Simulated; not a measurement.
An input:

Input:
```yaml
crystal:
  lattice:
    - [-3.3141438179, 3.3141438179, 6.0125319719]
    - [3.3141438179, -3.3141438179, 6.0125319719]
    - [3.3141438179, 3.3141438179, -6.0125319719]
  atoms:
    - { symbol: Ta, position: [0.0070256924, 0.1851876489, 0.5] }
    - { symbol: Ta, position: [0.9929743076, 0.8148123511, 0.5] }
    - { symbol: Ta, position: [0.1851876489, 0.6851876489, 0.1781619566] }
    - { symbol: Ta, position: [0.8148123511, 0.3148123511, 0.8218380434] }
    - { symbol: Ta, position: [0.6851876489, 0.5070256924, 0.5] }
    - { symbol: Ta, position: [0.3148123511, 0.4929743076, 0.5] }
    - { symbol: Ta, position: [0.5070256924, 0.0070256924, 0.8218380434] }
    - { symbol: Ta, position: [0.4929743076, 0.9929743076, 0.1781619566] }
    - { symbol: Ta, position: [0.5, 0.5, 0.0] }
    - { symbol: Ta, position: [0.0, 0.0, 0.0] }
    - { symbol: Ge, position: [0.1358893306, 0.6358893306, 0.7717786612] }
    - { symbol: Ge, position: [0.8641106694, 0.3641106694, 0.2282213388] }
    - { symbol: Ge, position: [0.6358893306, 0.8641106694, 0.5] }
    - { symbol: Ge, position: [0.3641106694, 0.1358893306, 0.5] }
    - { symbol: Ge, position: [0.75, 0.75, 0.0] }
    - { symbol: Ge, position: [0.25, 0.25, 0.0] }
kpoints:
  mp_grid: { grid: [9, 9, 9] }
  band_path:
    path:
      - [[0.0, 0.0, 0.0], [0.0, 0.0, 0.5], [0.25, 0.25, 0.25], [0.0, 0.5, 0.0], [0.0, 0.0, 0.0], [0.5, 0.5, -0.5], [0.3259570191, 0.6740429809, -0.3259570191]]  # Γ-X-P-N-Γ-M-S
      - [[-0.3259570191, 0.3259570191, 0.3259570191], [0.0, 0.0, 0.0]]  # S_0-Γ
      - [[0.0, 0.0, 0.5], [-0.1519140382, 0.1519140382, 0.5]]  # X-R
      - [[0.5, 0.5, -0.1519140382], [0.5, 0.5, -0.5]]  # G-M
    npoints: 7
hamiltonian:
  xc: r2scan
  pseudopotentials: { paw: { folder: ./paw }, kind: paw }
scf:
  n_extra_bands: 32
  convergence: { dr2_threshold: 0.0000000001 }
  occupations: { method: gaussian, width: 0.05 }
checkpoint: { write: metal.run }
output:
  forces: true
  stress: true
  eigenvalues: true
  cutoff_correction: 700 eV
  dos:
    e_range: [-15.0, 12.0]
    de: 0.05
    nscf_kmesh: { grid: [13, 13, 13] }
    projected: { site_lists: { cell: [Ge, Ta] } }
```

Q: How many symmetry operations and irreducible k-points will the run report?

A: 16 operations, 75 of 729 k-points.

Q: With a cutoff of 500 eV, how many plane waves at Γ?

A: 6637.

It took very roughly 19 core-minutes on shared server cores.

Space group I4/mcm. The workflow started from a Materials Project entry (that database holds measured and hypothetical structures alike); the Crystallography Open Database copy checked does not list it. Whether it is the stable phase at ambient conditions was not checked. The r²SCAN relaxation kept the symmetry of its start; whether a distortion lowers the energy is not shown. The run is not spin-polarised. Spin–orbit coupling is left out wherever it is not named.

Potentials: the earlier of the program's two PAW sets. The files were generated under PBE; for other functionals the program regenerates the frozen cores, and for LDA and PBEsol the local potential too.

The program is a plane-wave DFT code.
